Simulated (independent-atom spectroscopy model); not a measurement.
TbLu: ion backscattering

Material: TbLu, density 9 g/cm³ (from a DFT-relaxed cell). Calculated for a thin film: kinematic factor at the mean atomic weight, Rutherford cross section in the laboratory frame with L'Ecuyer screening, area = atoms × cross section. Energy loss, isotope splitting and nuclear resonances are left out, resolution is ideal, and atoms about as light as the ion give no peak.

Conditions: 1.5 MeV ⁴He ions, scattering angle 150°.

```csv
energy (keV),assignment,relative intensity,kinematic factor,cross section (b/sr)
1365,Tb,84.0,0.9103,11.0
1377,Lu,100.0,0.9182,13.1
```

Q: How do the shares of the listed intensity compare with the atomic fractions?

A: Lu: 54.4 % of the intensity, 50.0 % of the atoms; Tb: 45.6 % of the intensity, 50.0 % of the atoms. The Rutherford cross section grows roughly as Z².
